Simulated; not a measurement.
# TaCu3Te4: computed property card

TaCu3Te4:
```yaml
crystal:
  lattice:
    - [5.96106, 0.00000, 0.00000]
    - [0.00000, 5.96106, 0.00000]
    - [0.00000, 0.00000, 5.96106]
  atoms:
    - { symbol: Ta, position: [0.00000, 0.00000, 0.00000] }
    - { symbol: Cu, position: [0.00000, 0.50000, 0.00000] }
    - { symbol: Cu, position: [0.50000, 0.00000, 0.00000] }
    - { symbol: Cu, position: [0.00000, 0.00000, 0.50000] }
    - { symbol: Te, position: [0.25644, 0.74356, 0.74356] }
    - { symbol: Te, position: [0.74356, 0.74356, 0.25644] }
    - { symbol: Te, position: [0.74356, 0.25644, 0.74356] }
    - { symbol: Te, position: [0.25644, 0.25644, 0.25644] }
```

Space group P-43m (No. 215); conventional cell a = 5.9611 Å, b = 5.9611 Å, c = 5.9611 Å, α = 90.00°, β = 90.00°, γ = 90.00°.

Method: the unnamed program at the r²SCAN level (PAW). Structure relaxed to zero pressure with the same functional. Other levels are named where they apply.

### Cell and energy

```json
{
 "volume_per_atom": "26.48 Å³",
 "density": "6.91 g/cm³",
 "Formation energy from the elements (no fitted shifts)": "-326 meV/atom"
}
```

### Electronic structure

```json
{
 "band_gap": "1.32 eV (indirect)",
 "valence_band_maximum": "at R",
 "conduction_band_minimum": "at X (3 equivalent valleys)",
 "smallest_direct_gap_on_the_standard_path": "1.78 eV",
 "electron_effective_mass": "0.75, 0.75, 2.5 mₑ (principal values)",
 "HSE06 gap on the r²SCAN cell": "1.79 eV",
 "Gap with spin–orbit coupling": "1.21 eV"
}
```

### Mechanics

```json
{
 "Bulk modulus (Birch–Murnaghan fit)": "34.1 GPa",
 "Pressure derivative B′": "5.1"
}
```

### Charges

```json
{
 "bader_charges": "Ta +1.38, Cu +0.15, Te -0.46 e"
}
```

The workflow started from a Materials Project entry (that database holds measured and hypothetical structures alike); the Crystallography Open Database copy checked does not list it. Whether it is the stable phase at ambient conditions was not checked. The cell was relaxed with r²SCAN under the symmetry of its start; its stability against distortions is not shown here. The run is not spin-polarised. The references are the lowest solids computed at this level, not always the standard phases. Spin–orbit coupling is left out wherever it is not named.

Potentials: the later of the program's two PAW sets.
